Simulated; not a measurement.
## NMR crystallography of Ca2Al9Ir3: given against relaxed positions

Start: a refined structure from the COD, taken as it stands.

Space group Cmcm (No. 63); a = 12.9550, b = 7.5834, c = 9.6175 Å.

| site | Wyckoff | site symmetry | x | y | z |
| --- | --- | --- | --- | --- | --- |
| Ca | 8g | ..m | 0.3388 | 0.3330 | 0.2500 |
| Al5 | 16h | 1 | 0.6670 | 0.6680 | 0.0696 |
| Al13 | 8g | ..m | 0.6062 | 0.9409 | 0.2500 |
| Al17 | 8f | m.. | 0.5000 | 0.8352 | 0.5453 |
| Al21 | 4c | m2m | 0.5000 | 0.6295 | 0.2500 |
| Ir23 | 8e | 2.. | 0.3288 | 0.0000 | 0.0000 |
| Ir27 | 4a | 2/m.. | 0.0000 | 0.0000 | 0.0000 |

One atom of each set is listed; the run and its k-mesh use a cell of 28 atoms with edges of 7.51, 7.51, 9.62 Å.

All values are calculated (DFT, PBE, plane waves and PAW, scalar-relativistic, 420 eV cutoff, Γ-centred 5×5×4 k-points, Fermi–Dirac smearing 0.05 eV), not measured.

The largest force at the start is 0.15 eV/Å. Relaxing the ions at fixed cell moves them by 0.019 Å at most (atom 19, Al) and 0.012 Å rms.

```tsv
site	moved (Å)	first shell before	first shell after	V_zz before (10²¹ V/m²)	η before
Ca	0.003	11 Al at 3.06–3.14 Å, 6 Ir at 3.43–3.49 Å	11 Al at 3.05–3.13 Å, 6 Ir at 3.43–3.49 Å	-0.59	0.64
Al5	0.015	3 Ir at 2.54–2.61 Å, 5 Al at 2.74–2.88 Å, 3 Ca at 3.07–3.09 Å	3 Ir at 2.55–2.61 Å, 5 Al at 2.75–2.90 Å, 3 Ca at 3.07–3.09 Å	2.71	0.01
Al13	0.013	2 Ir at 2.59 Å, 8 Al at 2.73–3.26 Å, 2 Ca at 3.06–3.12 Å	2 Ir at 2.59 Å, 8 Al at 2.73–3.27 Å, 2 Ca at 3.05–3.13 Å	-2.17	0.92
Al17	0.019	3 Ir at 2.58 Å, 8 Al at 2.65–3.26 Å, 2 Ca at 3.14 Å	3 Ir at 2.57–2.59 Å, 8 Al at 2.67–3.27 Å, 2 Ca at 3.13 Å	4.52	0.04
Al21	0.008	2 Ir at 2.60 Å, 8 Al at 2.73–3.24 Å, 2 Ca at 3.07 Å	2 Ir at 2.60 Å, 8 Al at 2.73–3.25 Å, 2 Ca at 3.07 Å	-2.01	0.82
Ir23	0.003	8 Al at 2.54–2.61 Å	8 Al at 2.55–2.61 Å	3.42	0.53
Ir27	0.000	8 Al at 2.58–2.60 Å	8 Al at 2.57–2.60 Å	-8.14	0.47
```

Q: How do the gradients change?

A: 

| site | V_zz after | η after | change of V_zz |
| --- | --- | --- | --- |
| Ca | -0.59 | 0.56 | 0.00 |
| Al5 | 2.65 | 0.03 | -0.06 |
| Al13 | -2.14 | 0.93 | +0.03 |
| Al17 | 4.38 | 0.03 | -0.14 |
| Al21 | -1.96 | 0.78 | +0.05 |
| Ir23 | 3.52 | 0.74 | +0.10 |
| Ir27 | -8.06 | 0.56 | +0.08 |

The largest change of V_zz is on Al17, from 4.52 to 4.38. The whole tensor moves most on Ir27, by 0.53 along its most changed direction. In per cent, |V_zz| changes by -3 to -2 on Al, -1 to +3 on Ir (all sites that start above 2). Where |V_zz| stays above 0.1, η moves most on Ir23, from 0.53 to 0.74.

With no gap above 0.1 eV, as in a metal, the gradients can converge slowly in k. Spin–orbit coupling is left out, which by the program's warning shifts gradients at and beside heavy atoms such as Ir by some per cent, and by up to a factor of two.

Of two timed runs behind this (inputs of 28 atoms), the shorter needed 1.8 min of wall time and the longer 3.6 min, on 2 threads of Intel Xeon at 2.5 GHz (Skylake/Cascade Lake). Launch command: `dft run input.yaml --threads 2 --pin off --max-ram 5120MiB --backend cpu --events-out ev --progress --plain --runs-dir out`. The hosts were shared, and the program was a development build.
